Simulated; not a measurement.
SiC (rock salt) was relaxed and computed twice (plane waves, PAW), once with PBE and once with r²SCAN.

```tsv
	run 1	run 2
cell	a = 4.0554 Å, b = 4.0554 Å, c = 4.0554 Å, α = 90.00°, β = 90.00°, γ = 90.00°	a = b = c = 4.028 Å, α = β = γ = 90.00°
ΔH_f (eV/atom)	0.53	0.52
B₀ by P(V) fit (GPa)	244	266
```

Which run used which functional?

Run 1 is PBE, run 2 is r²SCAN.

Not the usual ambient phase: SiC, rock salt. All cells were relaxed under the symmetry of their starts (and spin orders); stability against distortions was not tested throughout.

Potentials: the later of the program's two PAW sets.

The program is a plane-wave DFT code.

Formation energies count from the lowest solids of the elements computed at the same level, not from gases.
